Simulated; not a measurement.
Hf₂Ge (space group I4/mcm)

```yaml
crystal:
  lattice:
    - [-3.30044, 3.30044, 2.64334]
    - [3.30044, -3.30044, 2.64334]
    - [3.30044, 3.30044, -2.64334]
  atoms:
    - { symbol: Hf, position: [0.84469, 0.65531, 0.50000] }
    - { symbol: Hf, position: [0.15531, 0.34469, 0.50000] }
    - { symbol: Hf, position: [0.65531, 0.15531, 0.81061] }
    - { symbol: Hf, position: [0.34469, 0.84469, 0.18939] }
    - { symbol: Ge, position: [0.75000, 0.75000, 0.00000] }
    - { symbol: Ge, position: [0.25000, 0.25000, 0.00000] }
```

The slice is a (100) plane (indices of the conventional cell) through the point (0.750, 0.750, 0.000) (fractional), spanned by u = [110] and v = [101] in vectors of this cell: u (5.29 Å) and v (6.60 Å, at 90° to u). It covers one period; positions are fractions (u, v).

These are r2SCAN (plane waves to 500 eV, PAW, scalar-relativistic) values and carry that method's errors. k mesh 11×11×11. Near the nuclei the fields are pseudised (PAW); where an atom keeps semicore shells as valence, they peak there. Hf2Ge is run without spin polarisation. Hf2Ge was relaxed with its symmetry unable to fall. Spin-orbit coupling is left out, though Hf is heavy. This structure of Hf2Ge comes from the Materials Project and wasn't matched to a measured cell, so whether it has been observed is unchecked.

Three fields on this plane, each scaled to ten steps between its own extremes (0 low, 9 high; the total valence density on a logarithmic scale, the potential cut 8 eV below its top; x marks points blanked near nuclei; v = 0 in the bottom row):

Map A
```
|xxx040xxxxx040xx|
|xxx353xxxxx353xx|
|x0356530x0356530|
|6554345565543455|
|7630003676300036|
|7510001575100015|
|7500000575000005|
|8620002686200026|
|9841014898410148|
|9852125898621268|
|9841014898410148|
|8620002686200026|
|7500000575000005|
|7510001575100015|
|7630003676300036|
|6554345565543455|
|x0356530x0356530|
|xxx353xxxxx353xx|
|xxx040xxxxx040xx|
|xxxx3xxxxxxx3xxx|
```

Map B
```
|xxx454xxxxx454xx|
|xxx555xxxxx555xx|
|x6643466x6643466|
|7741014777410147|
|4300000343000003|
|2100100121001001|
|3101110131011101|
|6410101464101014|
|9730003797300037|
|9851015898510158|
|9730003797300037|
|6410101464101014|
|3101110131011101|
|2100100121001001|
|4300000343000003|
|7741014777410147|
|x6643466x6643466|
|xxx555xxxxx555xx|
|xxx454xxxxx454xx|
|xxxx5xxxxxxx5xxx|
```

Map C
```
|xxx646xxxxx646xx|
|xxx434xxxxx434xx|
|x7521257x7521257|
|3321012333210123|
|1012321010123210|
|0025752000257520|
|0037973000379730|
|1136763111367631|
|1123332111233321|
|1122222111222221|
|1123332111233321|
|1136763111367631|
|0037973000379730|
|0025752000257520|
|1012321010123210|
|3321012333210123|
|x7521257x7521257|
|xxx434xxxxx434xx|
|xxx646xxxxx646xx|
|xxxx5xxxxxxx5xxx|
```

Question: Assign the maps to these fields: electron localisation function (ELF); valence electron density; electrostatic potential energy of an electron, from the cell's mean.

Answer: A is the electrostatic potential energy of an electron, from the cell's mean; B is the electron localisation function (ELF); C is the valence electron density.
